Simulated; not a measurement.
BN (NiAs type), relaxed with HSE06 (plane waves, PAW): a = 2.4715 Å, b = 2.4715 Å, c = 3.9858 Å, α = 90.00°, β = 90.00°, γ = 120.00°.

```
Quantity              Result
--------------------  ------
gap (eV)                2.68
B₀ by P(V) fit (GPa)     416
```

### Question
The same phase is relaxed and computed with PBE in the same code. What are the cell and these values now?

### Answer
a = b = 2.5001 Å, c = 4.0223 Å, α = β = 90.00°, γ = 120.00°.

- gap (eV): 1.48
- B₀ by P(V) fit (GPa): 369

Not the usual ambient phase: BN, NiAs type. Unstable at this level: BN, NiAs type with PBE. All cells were relaxed under the symmetry of their starts (and spin orders); stability against distortions was not tested throughout.

Potentials: the later of the program's two PAW sets.

The program is a plane-wave DFT code.
